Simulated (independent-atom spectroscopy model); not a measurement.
# X-ray reflectivity of ZrO₂ / Sc / GaN

Calculated: specular X-ray reflectivity by Parratt recursion with Névot-Croce roughness and Henke factors; no beam divergence or background; θ is the grazing angle of incidence, not 2θ. Photon energy 10000 eV; layers from the top.

| layer | density (g/cm³) | thickness (nm) | roughness of its top (nm) |
| --- | --- | --- | --- |
| ZrO₂ | 5.37 | 3.47 | 0.11 |
| Sc | 2.87 | 2.8 | 0.63 |
| GaN | 6.15 | substrate | 0.8 |

(θ (°), log₁₀ R): (0.100, -0.01), (0.150, -0.02), (0.200, -0.04), (0.250, -0.09), (0.300, -1.97), (0.350, -1.92), (0.400, -1.76), (0.450, -1.76), (0.500, -1.83), (0.550, -1.95), (0.600, -2.11), (0.650, -2.31), (0.700, -2.55), (0.750, -2.83), (0.800, -3.15), (0.850, -3.49), (0.900, -3.76), (0.950, -3.84), (1.000, -3.81), (1.050, -3.78), (1.100, -3.78), (1.150, -3.82), (1.200, -3.88), (1.250, -3.96), (1.300, -4.04), (1.350, -4.10), (1.400, -4.16), (1.450, -4.20), (1.500, -4.23), (1.550, -4.27), (1.600, -4.32), (1.650, -4.38), (1.700, -4.46), (1.750, -4.53), (1.800, -4.61), (1.850, -4.69), (1.900, -4.76), (1.950, -4.82), (2.000, -4.87), (2.050, -4.91), (2.100, -4.95), (2.150, -4.98), (2.200, -5.02), (2.250, -5.05), (2.300, -5.09), (2.350, -5.13), (2.400, -5.17), (2.450, -5.21), (2.500, -5.25), (2.550, -5.29)

The reflectivity stays below one half from 0.3° on. Away from its ends the grid shows 2 minima deeper than 0.02 in log₁₀ R, and log₁₀ R is -5.3 at 2.55°.
